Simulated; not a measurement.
C2Si:
```
CELL_PARAMETERS angstrom
      4.40911     0.00000     0.00000
      0.00000     4.40911     0.00000
      0.00000     0.00000    29.00000
ATOMIC_POSITIONS crystal
  Si 0.00000 0.00000 0.50000
  Si 0.50000 0.50000 0.50000
  C  0.10907 0.60907 0.52283
  C  0.89093 0.39093 0.52283
  C  0.60907 0.89093 0.47717
  C  0.39093 0.10907 0.47717
```
The layer is periodic in x and y and isolated along z.

Relaxed with PBE. Special points in fractions of this cell's reciprocal vectors: M (0.500, 0.500, 0.000); Γ (0.000, 0.000, 0.000); X (0.000, 0.500, 0.000).

### Question
List the band energies nearest the valence-band maximum at these points for the unnamed program at the PBE level (PAW).

### Answer
In eV from the valence-band maximum; about four levels below and three above (degenerate sets whole), none deeper than 8.9 eV; … stands for higher levels left out; points with the same levels are listed once.

| k | below | above |
|---|---|---|
| M | -1.84 -1.84 0.00 0.00 | 1.92 1.92 … |
| Γ | -4.18 -4.18 -2.53 -2.07 -0.14 | 2.23 2.23 4.23 |
| X | -2.74 -2.74 -1.16 -1.16 | 1.81 1.81 … |

Space group P-42_1m (buckled pentagonal (penta-graphene)-type). The layer was typed in or built on a layer type; whether it exists free-standing was not checked. Symmetry was held in the PBE relaxation; whether a distortion lowers the energy is not shown.

Potentials: the later of the program's two PAW sets.
